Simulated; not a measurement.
MoP (WC type, space group P-6m2)

```
CELL_PARAMETERS angstrom
      3.20627     0.00000     0.00000
     -1.60314     2.77671     0.00000
      0.00000     0.00000     3.17380
ATOMIC_POSITIONS crystal
  Mo 0.00000 0.00000 0.00000
  P  0.66667 0.33333 0.50000
```

Scan: atom 1 (Mo, nearest neighbour P at 2.438 Å; its periodic images, 3.2 Å or more away, move with it) is displaced along Cartesian [110], direction (0.707, 0.707, 0.000) in Cartesian axes, by s. The other atoms stay.

These are PBEsol (plane waves to 420 eV, PAW, scalar-relativistic) values and carry that method's errors. k mesh 13×13×12 (Γ-centred), Fermi-Dirac smearing 0.05 eV. E stands for the smeared free energy. With partly filled bands, energies and forces of such displacements shift with the k mesh and the smearing. MoP is run without spin polarisation. MoP was relaxed with its symmetry unable to fall. The zero of ΔE is the undisplaced structure.

Successive frames, forces in eV/Å:

```csv
frame,ΔE (meV/cell),F on Mo1,F on P2
s = 0.196 Å,296,"(-2.386, -1.998, 0.000)","(2.386, 1.998, 0.000)"
s = 0.098 Å,71,"(-1.100, -1.006, 0.000)","(1.100, 1.006, 0.000)"
s = 0.000 Å,0,"(0.000, 0.000, 0.000)","(0.000, 0.000, 0.000)"
```

Task: What are the energy and the forces in the next frame, s = -0.098 Å?

Result: ΔE (meV/cell) = 67.

```csv
atom,Fx,Fy,Fz
Mo1,0.912,1.004,0.000
P2,-0.912,-1.004,0.000
```

(A displaced cell: forces are minus the slopes of the energy, force constants its curvatures, and phonons follow from these.)
